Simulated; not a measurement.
ZrO$_{2}$:
```cif
data_O8Zr4
_chemical_formula_sum 'Zr4 O8'
_space_group_name_H-M_alt 'P21/c'
_space_group_IT_number 14
_space_group_name_Hall '-P 2ybc'
_cell_length_a 5.12799
_cell_length_b 5.21129
_cell_length_c 5.29559
_cell_angle_alpha 90.000
_cell_angle_beta 99.610
_cell_angle_gamma 90.000
loop_
_atom_site_label
_atom_site_type_symbol
_atom_site_symmetry_multiplicity
_atom_site_Wyckoff_symbol
_atom_site_fract_x
_atom_site_fract_y
_atom_site_fract_z
_atom_site_occupancy
Zr1 Zr 4 e 0.27719 0.04324 0.20940 1
O1 O 4 e 0.07002 0.33652 0.34129 1
O2 O 4 e 0.55137 0.25772 0.02036 1
```

Relaxed at zero pressure with DFT-PBEsol with PAW potentials.

Task: The volume is lowered by 3 % and shape and atoms relax at that volume. What pressure results, and how do the axes share the change?

Result: 4.6 GPa; a -1.3 %, b 0.0 %, c -1.9 %; the energy rises by 5 meV/atom.

Task: The gap sampled on the k-mesh is 3.59 eV before. And after?

Result: 3.78 eV.

Task: Give the new structure.

Result: 
Space group P2₁/c (No. 14); a = 5.060 Å, b = 5.213 Å, c = 5.193 Å, α = γ = 90.00°, β = 98.86°

| atom | site | symmetry | x | y | z |
|---|---|---|---|---|---|
| Zr | 4e | 1 | 0.2776 | 0.0413 | 0.2102 |
| O | 4e | 1 | 0.0809 | 0.3567 | 0.3240 |
| O | 4e | 1 | 0.5544 | 0.2598 | 0.0159 |

The phase is kept; no other phase was compared at this pressure.

Space group P2_1/c. The PBEsol relaxation kept the symmetry of its start. The run is not spin-polarised. Scalar-relativistic: spin–orbit coupling is off unless named, which matters more the heavier the elements.

Potentials: the later of the program's two PAW sets.
